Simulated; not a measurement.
BN in space group P4_2/mnm (No. 136; B on 4f, N on 4g) at seven volumes, PBEsol (plane waves, PAW), shape and atoms relaxed at each. One row is withheld.

```
V (Å³/atom)  P (GPa)
-----------  -------
5.585          40.14
5.769          24.84
5.953          11.55
6.137           0.00
6.321              ?
6.505         -18.81
6.689         -26.43
```

Problem. Fit the shown pressures and predict the withheld one.

Solution. P = (3/2)B₀(x^(7/2) − x^(5/2))[1 + (3/4)(B′ − 4)(x − 1)] with x = (V₀/V)^(2/3). Least squares on the six rows gives V₀ = 6.137 Å³/atom, B₀ = 359 GPa, B′ = 3.63. At V = 6.321, x = 0.9805 and P = -10.05 GPa. The run itself gave -10.05 GPa.

The workflow started from a Materials Project entry (that database holds measured and hypothetical structures alike); the Crystallography Open Database copy checked does not list it. It is not the phase usual at ambient conditions (space group No. 186, 194, 216). Symmetry was held in the PBEsol relaxation; its stability against distortions is not shown here.

Potentials: the earlier of the program's two PAW sets. The files were generated under PBE; for other functionals the program regenerates the frozen cores, and for LDA and PBEsol the local potential too.
